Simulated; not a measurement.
Li (bcc (W type), Im-3m) at seven volumes, DFT-PBEsol with PAW potentials, atoms relaxed in a fixed cubic cell at each. One row is withheld.

| V (Å³/atom) | P (GPa) |
|---|---|
| 18.419 | 1.51 |
| 19.026 | 0.94 |
| 19.633 | ? |
| 20.241 | 0.00 |
| 20.848 | -0.39 |
| 21.455 | -0.73 |
| 22.062 | -1.02 |

Task: Fit the shown pressures and predict the withheld one.

Result: Third-order Birch–Murnaghan: P = (3/2)B₀(x^(7/2) − x^(5/2))[1 + (3/4)(B′ − 4)(x − 1)] with x = (V₀/V)^(2/3). Least squares on the six rows gives V₀ = 20.237 Å³/atom, B₀ = 13.72 GPa, B′ = 3.36. At V = 19.633, x = 1.0204 and P = 0.44 GPa. The run itself gave 0.44 GPa.

The PBEsol relaxation kept the symmetry of its start.

Potentials: the earlier of the program's two PAW sets. The files were generated under PBE; for other functionals the program regenerates the frozen cores, and for LDA and PBEsol the local potential too.
